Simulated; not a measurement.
Consider the following.

WO₃:
```
WO3
1.0
    2.70204    -2.70791     0.00000
    2.70204     2.70791     0.00000
    0.00000     0.00000     7.42489
W O
2 6
Direct
  0.55661   0.44339   0.75000
  0.44339   0.55661   0.25000
  0.50000   0.50000   0.50000
  0.50000   0.50000   0.00000
  0.47937   0.02003   0.25000
  0.52063   0.97997   0.75000
  0.02003   0.47937   0.75000
  0.97997   0.52063   0.25000
```

This is the LDA-relaxed structure. Cartesian axes are those of the cell as given.

Problem. All from LDA in a plane-wave PAW code, unless another level is named. Give the Born charges (a third of the trace).

Solution. W +9.48, O -3.60 to -2.94 e.

Problem. Next, the electronic dielectric constant ε∞ (DFPT)?

Solution. 5.92 (xx), 5.44 (yy), 7.23 (zz).

Problem. Give the static dielectric constant ε0 (ions relaxed, cell fixed).

Solution. 19.9 (xx), 17.1 (yy), 736 (zz) on a 7×7×4 k-mesh. The zz value is not converged and gives only the order of magnitude: it is dominated by a soft polar mode at 59 cm⁻¹. On a 6×6×4 k-mesh that mode lies at 48 cm⁻¹ and zz is about 1130, while xx and yy barely change.

Space group Cmcm. The first step of the workflow began from a Materials Project structure, measured or hypothetical; the Crystallography Open Database copy checked does not list it. COD files the formula under space group No. 2, 14, 62, 129, 130, 191, so this cell is another polymorph or a model. Its standing as an ambient phase is unchecked. The LDA relaxation kept the symmetry of its start; phonons on a q-mesh show weakly imaginary modes. The run is not spin-polarised. No Hubbard U is applied. Spin–orbit coupling is left out wherever it is not named.

Potentials: the later of the program's two PAW sets.
